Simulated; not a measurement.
## Kick test of a cell of Ta2Ni3Ge

It was relaxed at this level from a Materials Project cell.

Theory: DFT PBE, scalar-relativistic, plane waves, PAW. Cutoff 420 eV; k points 12×12×6 on the computed 12-atom cell (Γ-centred); Gaussian smearing, width 0.10 eV; collinear spin from starting moments 0.2 0.2 0.2 0.2 0.2 0.2 0.2 0.2 0.2 0.2 0.0 0.0 μB.

The cell below (12 atoms, space group P6_3/mmc (No. 194)) is relaxed within its symmetry.

```xyz
12
Lattice="4.9021 0.0000 0.0000 -2.4510 4.2453 0.0000 0.0000 0.0000 7.7677" Properties=species:S:1:pos:R:3 pbc="T T T"
Ta    2.4510    1.4151    7.3160
Ta    0.0000    2.8302    0.4517
Ta    0.0000    2.8302    3.4321
Ta    2.4510    1.4151    4.3356
Ni    0.0000    1.4548    5.8258
Ni    1.1912    3.5179    5.8258
Ni   -1.1912    3.5179    5.8258
Ni    2.4510    2.7905    1.9419
Ni    1.2599    0.7274    1.9419
Ni    3.6422    0.7274    1.9419
Ge    0.0000    0.0000    0.0000
Ge    0.0000    0.0000    3.8838
```

For the test it was strained at random (σ = 1.5 % a component), the atoms were moved at random (σ = 0.05 Å), and all was relaxed again on a coarse 6×6×4 mesh (in the run’s order of axes) with 0.20 eV smearing, with no symmetry imposed.

These runs have no spin–orbit coupling, which can matter for Ta.

Problem. Does it come back?

Solution. It returns, within 1 meV/atom of the unmoved cell on that mesh and with the same symmetry when read at 0.1 Å. So it is stable against the distortions that fit this cell and that this random move excites. Modes that don't fit the cell aren't tested.

Wall time of the runs with 12 atoms in the input, where recorded: PBE single point, 5.7 s; PBE cell relaxation (2 runs), 3.4 to 6.6 min each. They ran on 4 threads of Intel Xeon Platinum 8259CL (Skylake/Cascade Lake). Launch command: `dft run input.yaml --threads 4 --pin off --max-ram 8192MiB --backend cpu --events-out ev --progress --plain --runs-dir out`. This isn't a like-for-like benchmark. The hosts were shared with other jobs. The program was a development build.
